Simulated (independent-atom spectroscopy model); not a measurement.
# Ba₂Bi₃: calculated X-ray and electron spectroscopy data

Density 7.793 g/cm³ (from a cell in the Crystallography Open Database); formula mass 902 g/mol; mass fractions Ba 30.5 %, Bi 69.5 %.

**Electron mean free paths.** Calculated: TPP-2M for λ, Dirac partial waves of free atoms for elastic scattering, and the effective attenuation length L = λ(1 − 0.738 ω), ω being the single-scattering albedo. The TPP-2M gap parameter is set to 0, which shortens the paths if the solid is an insulator. Both formulas are extrapolated above 2 keV.

TPP-2M valence count per formula unit: 19; free-electron plasmon energy 11.7 eV.

| energy (eV) | inelastic λ (nm) | elastic (nm) | transport (nm) | albedo | attenuation length (nm) |
| --- | --- | --- | --- | --- | --- |
| 200 | 0.896 | 0.461 | 2.40 | 0.272 | 0.717 |
| 300 | 1.14 | 0.571 | 2.80 | 0.290 | 0.898 |
| 1290 | 3.24 | 1.24 | 7.21 | 0.310 | 2.50 |
| 1400 | 3.45 | 1.30 | 7.81 | 0.306 | 2.67 |
| 2000 | 4.56 | 1.56 | 11.4 | 0.285 | 3.60 |
| 2090 | 4.72 | 1.59 | 12.1 | 0.282 | 3.74 |
| 5000 | 9.60 | 2.57 | 36.0 | 0.210 | 8.11 |
| 10000 | 17.1 | 3.86 | 94.5 | 0.154 | 15.2 |

**Photon attenuation.** Computed as the mass-weighted sum of elemental attenuation coefficients from the Elam tables.

```tsv
hν (keV)	μ/ρ (cm²/g)	half-value layer (mm)	photo (%)	coherent (%)	incoherent (%)
20	71.19	0.0125	97.0	2.9	0.1
50	10.03	0.0887	93.3	5.8	1.0
51.5	9.283	0.0958	93.0	5.9	1.1
140.5	1.983	0.449	89.9	5.2	4.9
150	1.686	0.527	88.8	5.4	5.7
276	0.4115	2.16	72.3	7.4	20.4
356	0.2507	3.55	61.7	7.5	30.8
484	0.1523	5.84	47.7	6.9	45.4
511	0.1410	6.31	45.2	6.8	48.0
661.7	0.1019	8.73	34.5	5.7	59.8
```

**Electron-excited X-ray lines.** Simulated for a thin foil from relativistic binary-encounter-Bethe cross sections with tabulated yields, Coster-Kronig feeding and branching; no absorption or detector response. Only a fixed set of main lines is modelled (Kα, Kβ; from Sc Lℓ, Lη, Lα, Lβ1-4,6,15, Lγ1-3; from Gd Mα and Mβ, which are rough), and Siegbahn partners within 80 eV are merged at their weighted mean. Lines under 0.5 % are left out.

Conditions: 100 keV beam, spectrum up to 20 keV.

```tsv
energy (keV)	assignment	relative intensity
2.422	Bi Mα1,2	100.0
2.525	Bi Mβ	50.9
3.954	Ba Lℓ	1.4
4.465	Ba Lα1,2	35.8
4.827	Ba Lβ1	15.8
4.897	Ba Lβ3,4	6.2
5.157	Ba Lβ2,15	5.7
5.531	Ba Lγ1	2.6
5.804	Ba Lγ2,3	1.4
9.419	Bi Lℓ	2.7
10.731	Bi Lα2	5.2
10.839	Bi Lα1	45.3
12.480	Bi Lβ6	0.67
12.691	Bi Lβ4	2.2
12.976	Bi Lβ2,15	9.8
13.024	Bi Lβ1	16.8
13.211	Bi Lβ3	2.3
15.248	Bi Lγ1	3.5
15.582	Bi Lγ2	0.56
15.709	Bi Lγ3	0.66
```
